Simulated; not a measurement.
Consider the following.

Starting cell, MgSe (rock salt):

```
CELL_PARAMETERS angstrom
      0.00000     5.47223     5.47223
      2.73611     0.00000     2.73611
      2.73611     2.73611     0.00000
ATOMIC_POSITIONS crystal
  Se 0.00000 0.00000 0.00000
  Se 0.50000 0.00000 0.00000
  Mg 0.25000 0.50000 0.50000
  Mg 0.75000 0.50000 0.50000
```

A phonon eigenvector at L = (0.5, 0.0, 0.0) is frozen into this cell: atom i moves by Q times the vector below, so Q is the largest atomic displacement, in Å. The cell is held. It is one choice among 2 degenerate patterns. (q is in reciprocal vectors of the primitive cell; the cell shown is doubled to hold the pattern.)

| atom | x | y | z |
|---|---|---|---|
| Se1 | 0.285 | -0.520 | 0.805 |
| Se2 | -0.285 | 0.520 | -0.805 |

Atoms not listed stay in place.

Calculation: r2SCAN (plane waves to 500 eV, PAW, scalar-relativistic). k mesh 5×10×10 (Γ-centred), Fermi-Dirac smearing 0.05 eV. E stands for the smeared free energy. MgSe was relaxed with its symmetry unable to fall. ΔE is measured from the undisplaced structure.

The scan covers Q from -0.180 to 0.180 Å in 13 points.

Q: Is this a single well or a double well?

A: A single well with its minimum at or next to zero displacement.

Q: Which space group does the distorted structure have?

A: P-1 (No. 2), lowered from Fm-3m.

Q: What is the energy change at Q = 0.180 Å?

A: 102.1 meV/cell.

Q: What harmonic wavenumber does the curvature at Q = 0 give?

A: 102 cm⁻¹.

(A displaced cell: forces are minus the slopes of the energy, force constants its curvatures, and phonons follow from these.)
